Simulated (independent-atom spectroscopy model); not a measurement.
Simulated ion backscattering from a thin film (Rutherford cross sections with L'Ecuyer screening, mean atomic weights, no energy loss or resonances); ideal resolution, and atoms about as light as the ion give no peak. Conditions: 2 MeV ⁴He ions, scattering angle 165°.

Question: Which composition gives this spectrum?

```
energy (keV)  relative intensity
        1610                29.0
        1815                49.1
        1843               100.0
```

In this model the signal per atom, relative to the largest, is 0.174 for the peak at 1610, 0.737 for the peak at 1815, 1.00 for the peak at 1843.

A. Dy₂Ge₅Ir₃
B. DyGe₂Ir
C. DyGeIr
D. Dy₄Ge₆Ir₇

Answer: A. Assignments: 1610 Ge, 1815 Dy, 1843 Ir. Intensity over signal per atom gives Ge 29.0/0.174 ≈ 170, Dy 49.1/0.737 ≈ 67, Ir 100.0/1.00 ≈ 100, in the ratio 5 : 2 : 3.
